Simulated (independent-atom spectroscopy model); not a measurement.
X-ray reflectivity of In / Si

Calculated: specular X-ray reflectivity by Parratt recursion with Névot-Croce roughness and Henke factors; no beam divergence or background; θ is the grazing angle of incidence, not 2θ. Photon energy 6930.3 eV; layers from the top.

```csv
layer,density (g/cm³),thickness (nm),roughness of its top (nm)
In,6.42,41.7,0.64
Si,2.33,substrate,0.17
```

(θ (°), log₁₀ R): (0.080, -0.02), (0.110, -0.03), (0.140, -0.04), (0.170, -0.05), (0.200, -0.07), (0.230, -0.08), (0.260, -0.10), (0.290, -0.12), (0.320, -0.16), (0.350, -0.21), (0.380, -0.33), (0.410, -0.60), (0.440, -0.84), (0.470, -1.16), (0.500, -1.18), (0.530, -1.55), (0.560, -1.60), (0.590, -1.58), (0.620, -2.01), (0.650, -2.01), (0.680, -1.87), (0.710, -2.22), (0.740, -2.52), (0.770, -2.18), (0.800, -2.28), (0.830, -2.87), (0.860, -2.65), (0.890, -2.43), (0.920, -2.73), (0.950, -3.32), (0.980, -2.79), (1.010, -2.70), (1.040, -3.17), (1.070, -3.55), (1.100, -2.97), (1.130, -2.98), (1.160, -3.59), (1.190, -3.71), (1.220, -3.16), (1.250, -3.24), (1.280, -4.01), (1.310, -3.85), (1.340, -3.35), (1.370, -3.48), (1.400, -4.42), (1.430, -4.01), (1.460, -3.54), (1.490, -3.70), (1.520, -4.83), (1.550, -4.17)

The reflectivity stays below one half from 0.38° on. Away from its ends the grid shows 10 minima deeper than 0.02 in log₁₀ R, and log₁₀ R is -4.2 at 1.55°.
